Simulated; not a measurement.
NbAs (NbAs type, space group I4_1md)

```xyz
4
Lattice="-1.7290 1.7290 5.8822 1.7290 -1.7290 5.8822 1.7290 1.7290 -5.8822" Properties=species:S:1:pos:R:3 pbc="T T T"
Nb     0.0000     0.0000    11.7539
Nb     0.0000     1.7290     2.9306
As     0.0000     0.0000     4.9044
As     1.7290     0.0000     1.9633
```

Scan: atom 4 (As, nearest neighbour Nb at 2.624 Å; its periodic images, 3.5 Å or more away, move with it) is displaced along Cartesian z, direction (0.000, 0.000, 1.000) in Cartesian axes, by s. The other atoms stay.

Level of theory: r2SCAN (plane waves to 500 eV, PAW, scalar-relativistic). k mesh 15×15×15 (Γ-centred), Fermi-Dirac smearing 0.05 eV. The energy includes the smearing's −TS. With partly filled bands, energies and forces of such displacements shift with the k mesh and the smearing. At this level the bands of NbAs touch or barely overlap. NbAs is run without spin polarisation. NbAs was relaxed with its symmetry unable to fall. Relaxed NbAs has the space group of a phase filed in the COD or a table of measured cells, and wasn't matched to it further. The zero of ΔE is the undisplaced structure.

Successive frames, forces in eV/Å:

```json
[
 {"frame": "s = 0.312 Å", "ΔE (meV/cell)": "586", "F on Nb1": "(0.000, 0.000, 1.061)", "F on Nb2": "(0.000, 0.000, 1.439)", "F on As3": "(0.000, 0.000, 0.962)", "F on As4": "(0.000, 0.000, -3.463)"},
 {"frame": "s = 0.208 Å", "ΔE (meV/cell)": "274", "F on Nb1": "(0.000, 0.000, 0.857)", "F on Nb2": "(0.000, 0.000, 1.029)", "F on As3": "(0.000, 0.000, 0.621)", "F on As4": "(0.000, 0.000, -2.507)"},
 {"frame": "s = 0.104 Å", "ΔE (meV/cell)": "72", "F on Nb1": "(0.000, 0.000, 0.510)", "F on Nb2": "(0.000, 0.000, 0.535)", "F on As3": "(0.000, 0.000, 0.302)", "F on As4": "(0.000, 0.000, -1.348)"},
 {"frame": "s = 0.000 Å", "ΔE (meV/cell)": "0", "F on Nb1": "(0.000, 0.000, 0.000)", "F on Nb2": "(0.000, 0.000, 0.000)", "F on As3": "(0.000, 0.000, 0.000)", "F on As4": "(0.000, 0.000, 0.000)"}
]
```

Problem. What are the energy and the forces in the next frame, s = -0.104 Å?

Solution. ΔE (meV/cell) = 78.

| atom | Fx | Fy | Fz |
|---|---|---|---|
| Nb1 | 0.000 | 0.000 | -0.697 |
| Nb2 | 0.000 | 0.000 | -0.534 |
| As3 | 0.000 | 0.000 | -0.295 |
| As4 | 0.000 | 0.000 | 1.527 |

(For displaced atoms, the force is minus the slope of the energy, and its curvature is a force constant, which sets phonon frequencies.)
